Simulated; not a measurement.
## Data sheet: DyI3 (DFT)

DyI₃:
```xyz
8
Lattice="11.0761 0.0000 0.0000 -5.5380 9.5921 0.0000 0.0000 0.0000 4.0074" Properties=species:S:1:pos:R:3 pbc="T T T"
Dy     0.0000     6.3948     3.0055
Dy     5.5380     3.1974     1.0018
I      0.0000     4.0851     1.0018
I      5.5380     5.5071     3.0055
I      7.5383     2.0425     3.0055
I     -2.0002     7.5496     1.0018
I      2.0002     7.5496     1.0018
I      3.5378     2.0425     3.0055
```
The run started spin-polarised and ended ferromagnetic.

Space group P6_3/mmc (No. 194); conventional cell a = 11.076 Å, b = 11.076 Å, c = 4.007 Å, α = 90.00°, β = 90.00°, γ = 120.00°.

Method: DFT-r²SCAN with PAW potentials. The cell and atoms are relaxed at this level. Other levels are named where they apply.

### Cell and energy

Volume per atom: 53.22 Å³
Density: 4.24 g/cm³

### Electronic structure

* **Band gap**: 0.62 eV (indirect)
* **Valence-band maximum**: at Γ
* **Conduction-band minimum**: on the Γ–A line, 44 % of the way from Γ (2 equivalent valleys)
* **Smallest direct gap on the standard path**: 0.65 eV

### Magnetism

* **Magnetic order**: ferromagnetic
* **Net moment**: 1.25 μB per atom

The first step of the workflow began from a Materials Project structure, measured or hypothetical; the Crystallography Open Database copy checked does not list it. Its standing as an ambient phase is unchecked. Symmetry was held in the r²SCAN relaxation; its stability against distortions is not shown here. Magnetic state: ferromagnetic, chosen from 2 collinear starts compared on coarse meshes (ties went to the first, and starts can fall back to one state), not a proven ground state. Caveat: open 4f shells can settle in a state that is not the lowest. Other orbital occupations within this spin state were not tried. No Hubbard U is applied. A crystal of weakly bound chains computed without a dispersion correction: the cell and the soft elastic constants depend strongly on that. Spin–orbit coupling is left out wherever it is not named.

Potentials: the later of the program's two PAW sets.
